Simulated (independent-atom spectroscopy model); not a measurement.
# Ion backscattering of NdSi₂

Material: NdSi₂, density 5.81 g/cm³ (from a cell in the Crystallography Open Database). Simulated ion backscattering from a thin film (Rutherford cross sections with L'Ecuyer screening, mean atomic weights, no energy loss or resonances); ideal resolution, and atoms about as light as the ion give no peak.

Conditions: 3 MeV ⁷Li ions, scattering angle 170°.

```
energy (keV)  assignment  relative intensity  kinematic factor  cross section (b/sr)
        1089          Si                 9.7            0.3630                 0.227
        2473          Nd               100.0            0.8243                  4.66
```

Problem. How do the shares of the listed intensity compare with the atomic fractions?

Solution. Nd: 91.1 % of the intensity, 33.3 % of the atoms; Si: 8.9 % of the intensity, 66.7 % of the atoms. The Rutherford cross section grows roughly as Z².
